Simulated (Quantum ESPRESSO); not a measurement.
```
CELL_PARAMETERS angstrom
      0.00000     4.30485     4.30485
      4.30485     0.00000     4.30485
      4.30485     4.30485     0.00000
ATOMIC_POSITIONS crystal
  K  0.25000 0.25000 0.25000
  K  0.75000 0.75000 0.75000
  Na 0.50000 0.50000 0.50000
  Sc 0.00000 0.00000 0.00000
  F  0.23583 0.23583 0.76417
  F  0.76417 0.76417 0.23583
  F  0.76417 0.23583 0.23583
  F  0.23583 0.76417 0.76417
  F  0.23583 0.76417 0.23583
  F  0.76417 0.23583 0.76417
```
The geometry is a computed Materials Project entry, not a measured one. It is K2NaScF6 in Fm-3m; whether this form has been observed was not checked. Stability against distortions was not tested. The run has no spin polarisation.

With PBE (a modified build of Quantum ESPRESSO; gradients by PAW reconstruction on its ground state; JTH PAW datasets, 30 Ha):

| quantity | PBE |
|---|---|
| Vzz F (a.u.) | 0.207 |

Cores are frozen. Against all-electron runs on small test molecules, this scheme's |Vzz| missed by −6 to +4 % (−29 % in KF) on F.

### Question
What does the LDA, on its own JTH datasets and the same geometry, give?

### Answer
| quantity | LDA | LDA − PBE |
|---|---|---|
| Vzz F (a.u.) | 0.197 | -0.010 |

As single numbers, gradients under 0.02 a.u. lie near what cutoff and mesh leave (some 0.003 a.u. in our sweeps).
